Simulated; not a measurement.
An input:

Input:
```yaml
crystal:
  lattice:
    - [0.0, 4.1502730552, 4.1502730552]
    - [4.1502730552, 0.0, 4.1502730552]
    - [4.1502730552, 4.1502730552, 0.0]
  atoms:
    - { symbol: Mg, position: [0.25, 0.25, 0.25] }
    - { symbol: Mg, position: [0.0, 0.0, 0.0] }
    - { symbol: Mg, position: [0.625, 0.125, 0.625] }
    - { symbol: Mg, position: [0.625, 0.625, 0.625] }
    - { symbol: Mg, position: [0.125, 0.625, 0.625] }
    - { symbol: Mg, position: [0.625, 0.625, 0.125] }
kpoints:
  mp_grid: { grid: [9, 9, 9] }
basis: { xc_grid: 2 }
hamiltonian:
  xc: pbe
  pseudopotentials: { paw: { folder: ./paw }, kind: paw }
scf:
  occupations: { method: gaussian, width: 0.1 }
relax:
  f_tol: 0.01
  max_steps: 60
  cell: { stress_tol: 0.008 }
output: { eigenvalues: true }
```

### Question
How many symmetry operations and irreducible k-points will the run report?

### Answer
48 operations, 35 of 729 k-points.

### Question
With a cutoff of 420 eV, how many plane waves at Γ?

### Answer
2741.

It took about 25 core-seconds (a rough figure) on shared server cores.

Space group Fd-3m. The start of the workflow was typed in or built on a structure type; neither database checked (COD, Materials Project) lists it. It is not the phase usual at ambient conditions (space group No. 194). The PBE relaxation kept the symmetry of its start; its stability against distortions is not shown here.

Potentials: the earlier of the program's two PAW sets.

The program is a plane-wave DFT code.
